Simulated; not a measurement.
Input file for the program:

Input:
```yaml
crystal:
  lattice:
    - [3.845155398, 0.0, 0.0]
    - [-1.922577699, 3.3300022561, 0.0]
    - [0.0, 0.0, 6.3055402887]
  atoms:
    - { symbol: Zn, position: [0.6666666667, 0.3333333333, 0.9998559083] }
    - { symbol: Zn, position: [0.3333333333, 0.6666666667, 0.4998559083] }
    - { symbol: S, position: [0.6666666667, 0.3333333333, 0.6253440917] }
    - { symbol: S, position: [0.3333333333, 0.6666666667, 0.1253440917] }
kpoints:
  mp_grid: { grid: [8, 8, 5] }
  band_path:
    path:
      - [[0.0, 0.0, 0.0], [0.5, 0.0, 0.0], [0.3333333333, 0.3333333333, 0.0], [0.0, 0.0, 0.0], [0.0, 0.0, 0.5], [0.5, 0.0, 0.5], [0.3333333333, 0.3333333333, 0.5], [0.0, 0.0, 0.5]]  # Γ-M-K-Γ-A-L-H-A
      - [[0.5, 0.0, 0.5], [0.5, 0.0, 0.0]]  # L-M
      - [[0.3333333333, 0.3333333333, 0.5], [0.3333333333, 0.3333333333, 0.0]]  # H-K
      - [VBM, CBM]
    npoints: 12
basis: { xc_grid: 2 }
hamiltonian:
  xc: pbe
  pseudopotentials: { kind: paw }
scf:
  n_extra_bands: 8
  convergence: { dr2_threshold: 0.0000000001 }
  occupations: { method: fixed }
checkpoint: { write: static.run }
output:
  forces: true
  stress: true
  eigenvalues: true
  cutoff_correction: 700 eV
  dos:
    e_range: [-15.0, 12.0]
    de: 0.05
    nscf_kmesh: { grid: [13, 13, 7] }
    projected: { site_lists: { cell: [S, Zn] } }
```

Output (shortened):

```
Pseudopotential: Zn, paw, valence charge 12
Pseudopotential: S, paw, valence charge 6
Functional definition: PBE
Crystal: 4 atoms, lattice volume = 80.739 Å³
Basis set: ecut = 420 eV, 1581 PW (Γ), exchange–correlation on 54×54×90 points (8 copies of the dense FFT grid, shifted against one another)
Bands: 26, of which v1, the nominal top of the filled ones, is band 18 counted from 1 (17 counted from 0)
Symmetry: 12 space group operations
Space group: P63mc (ITA 186), of the structure as read, at distance tolerance 4.3e-5 Å
k-points: 30 of 320 (time reversal used)
SCF iter   1: F=—  HF=-8445.457057 eV  |F-HF|=—  |Δ(HF+E_count)|=         —  Δρ=4.87e-4  dr2=2.05e-4  ethr=1.77e-3  ⟨swp⟩=5.3  Hψ=3232  notcnv=0  defer=179
preconditioner: auto → Resta (q_TF=auto, 2.385 Å⁻¹)
SCF iter   2: F=—  HF=-8445.457197 eV  |F-HF|=—  |Δ(HF+E_count)|=   1.39e-4  Δρ=4.14e-4  dr2=1.30e-4  ethr=5.71e-7  ⟨swp⟩=2.4  Hψ=1654  notcnv=0  defer=179
SCF iter   3: F=—  HF=-8445.457268 eV  |F-HF|=—  |Δ(HF+E_count)|=   7.17e-5  Δρ=1.45e-4  dr2=1.05e-5  ethr=3.61e-7  ⟨swp⟩=2.0  Hψ=1219  notcnv=0  defer=179
SCF iter   4: F=—  HF=-8445.457212 eV  |F-HF|=—  |Δ(HF+E_count)|=   5.62e-5  Δρ=8.20e-5  dr2=6.68e-6  ethr=2.92e-8  ⟨swp⟩=2.0  Hψ=1239  notcnv=0  defer=85
SCF iter   5: F=—  HF=-8445.457211 eV  |F-HF|=—  |Δ(HF+E_count)|=   1.29e-6  Δρ=2.88e-5  dr2=5.77e-7  ethr=1.86e-8  ⟨swp⟩=2.6  Hψ=1170  notcnv=0  defer=81
SCF iter   6: F=—  HF=-8445.457211 eV  |F-HF|=—  |Δ(HF+E_count)|=   2.30e-7  Δρ=1.16e-5  dr2=9.88e-8  ethr=1.60e-9  ⟨swp⟩=2.0  Hψ=1214  notcnv=0  defer=81
SCF iter   7: F=—  HF=-8445.457211 eV  |F-HF|=—  |Δ(HF+E_count)|=   3.79e-8  Δρ=3.62e-6  dr2=9.73e-9  ethr=2.74e-10  ⟨swp⟩=2.8  Hψ=1264  notcnv=0  defer=81
SCF iter   8: F=—  HF=-8445.457211 eV  |F-HF|=—  |Δ(HF+E_count)|=  8.91e-11  Δρ=8.39e-7  dr2=6.95e-10  ethr=2.70e-11  ⟨swp⟩=3.0  Hψ=1307  notcnv=0  defer=81
SCF iter   9: F=-8445.457211 eV  HF=-8445.457211 eV  |F-HF|=7.28e-12  |Δ(HF+E_count)|=  2.36e-11  Δρ=1.27e-7  dr2=8.30e-12  ethr=1.00e-12  ⟨swp⟩=8.2  Hψ=4475  notcnv=0
SCF 1 converged in 9 iterations: F = -8445.457211 eV  dr2 = 8.30e-12
NSCF: frozen V_eff on 28 k-points
NSCF: frozen V_eff on 28 k-points
NSCF: frozen V_eff on 9 k-points
NSCF: frozen V_eff on 3 k-points
NSCF: frozen V_eff on 3 k-points
NSCF: frozen V_eff on 3 k-points
NSCF: frozen V_eff on 3 k-points
NSCF: frozen V_eff on 3 k-points
NSCF: frozen V_eff on 124 k-points
NSCF: frozen V_eff on 84 k-points
SCF converged after 9 iterations
Free energy (F): -8445.457211 eV
Harris-Foulkes:  -8445.457211 eV  (|F-HF|=7.28e-12)
Internal energy: -8445.457211 eV  (E = F + TS)
E sigma→0 (E₀):  -8445.457211 eV
Estimated correction to a cutoff of 700 eV: -0.006535 eV
Fermi energy:    5.510253 eV
--- Per-component energies (eV) ---
  E_band       = 2.372239
  E_kinetic    = 475.630250
  E_local      = -4117.751577  (includes V_loc(G=0)·N_el)
  E_nonlocal   = 1285.945942
  E_hartree    = 1721.308237
  E_xc         = -468.200881
  E_vxc        = -278.304625  (∫ρ·V_xc dr)
  E_paw        = -4857.651011  (= ΣΔE_a)
  E_vpaw       = -805.763437  (= ΣTr[D̂ρ^β])
  E_aug_tail   = -0.000706  (compensation charges beyond the density's cutoff)
  E_ewald      = -2484.737465
  E_smearing   =  0.000000  (= −TS)
  E_closure    =  0.000000  (closes the sum)
  Σ components = -8445.457211   (vs F -8445.457211, Δ=0.00e0)
  [band-id]    e_kinetic+e_local+e_nonlocal+2·e_hartree+e_vxc+e_vpaw+e_augmentation_tail = 2.372321   (vs E_band 2.372239, Δ=8.15e-5)
--- Forces (eV/Å), atoms counted from 1 ---
  atom   1  Zn     0.00000000     0.00000000     0.00028053
  atom   2  Zn     0.00000000     0.00000000     0.00028053
  atom   3  S      0.00000000     0.00000000    -0.00027980
  atom   4  S      0.00000000     0.00000000    -0.00027980
  max |Σ_I F_I| component: 1.44e-6 eV/Å
--- Stress (GPa, compression-positive) ---
       -0.001295       0.000000       0.000000
        0.000000      -0.001295       0.000000
        0.000000       0.000000       0.000496
  P = ⅓ Tr σ = -0.0007 GPa (-0.007 kbar)
--- Band table (eV; the first three rows and the last of 30) ---
  k-point 0: bands = ["-7.4994", "-6.6092", "-0.7431", "-0.7312", "-0.7312", "-0.6527", "-0.6527", "-0.3117", "-0.3117", "-0.2394", "-0.2394", "-0.0877", "0.3439", "4.6549", "4.6549", "5.4356", "5.5103", "5.5103", "7.5886", "8.5591", "11.8155", "11.8155", …
  k-point 1: bands = ["-7.4261", "-6.7087", "-0.7465", "-0.7261", "-0.7261", "-0.6628", "-0.6628", "-0.4196", "-0.3029", "-0.3029", "-0.2444", "-0.2444", "0.9886", "4.6657", "4.7304", "4.7304", "5.4214", "5.4214", "8.2543", "8.6555", "11.8273", "11.8737", …
  k-point 2: bands = ["-7.2242", "-6.9518", "-0.7365", "-0.7104", "-0.7104", "-0.6863", "-0.6863", "-0.6551", "-0.2819", "-0.2819", "-0.2595", "-0.2595", "2.0796", "3.3626", "4.9335", "4.9335", "5.1968", "5.1968", "8.8918", "8.9450", "11.8493", "12.0859", …
  k-point 29: bands = ["-6.4118", "-6.3703", "-0.6414", "-0.6033", "-0.5929", "-0.5206", "-0.4003", "-0.3911", "-0.2915", "-0.2912", "-0.0122", "0.0272", "0.8510", "0.9805", "2.5171", "3.0051", "4.0010", "4.2223", "9.8535", "10.1564", "11.4251", "11.9506", …
```

Cost: roughly 24 core-seconds on shared cores.

Space group P6_3mc (wurtzite). The cell was relaxed with PBE under the symmetry of its start.

Potentials: the later of the program's two PAW sets.

The program is a plane-wave DFT code.
